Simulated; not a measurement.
ZrZnNi4: pressure against volume

ZrZnNi4, F-43m, a = 6.712 Å. The structure is a COD entry; whether it is the stable form wasn't checked. The program: r2SCAN, PAW, 500 eV, Γ-centred 10×10×10 mesh on 6 atoms, Gaussian smearing 0.10 eV; no spin polarisation. Shape and atoms are relaxed at each volume; pressure is positive in compression.

```tsv
V (Å³/atom)	P (GPa)
11.086	31.92
11.464	21.81
11.842	13.27
12.220	6.06
12.598	-0.05
12.976	?
13.354	-9.57
13.858	-14.35
```

Take V0 = 12.598 Å³/atom, count pressures from its P0 = -0.05 GPa, fit the third-order Birch–Murnaghan form to the other rows, and predict the missing pressure.

With the Eulerian strain f = ½[(V0/V)^(2/3) − 1] and y = (P − P0)/[3f(1 + 2f)^(5/2)], the form is the line y = B0 + 1.5 B0 (B0′ − 4) f. Rows (f, y): 0.04449, 193.6; 0.03245, 191.9; 0.02106, 190.2; 0.01026, 188.7; -0.01905, 183.6; -0.03079, 181.5. Means f = 0.009737, y = 188.25; Σ(Δf)² = 0.004323, ΣΔfΔy = 0.6986; the slope is their ratio. y = 186.7 + 161.6 f GPa, so B0 = 186.7 GPa and B0′ = 4 + 2 × (161.6)/(3 × 186.7) = 4.58. At V = 12.976, f = -0.00976, y = 185.12 and P = -5.21 GPa. The run gave -5.21 GPa, the same to the digits shown.

Wall-clock times with 6 atoms in the input, where recorded: r2SCAN relaxation (7 runs), 63 s to 1.7 min each; r2SCAN cell relaxation, 2.6 min. They ran on one thread of Arm Neoverse V2 or Intel Xeon Platinum 8488C (Sapphire Rapids). Each time covers all that its run computed. The hosts were shared with other jobs. The program was a development build.
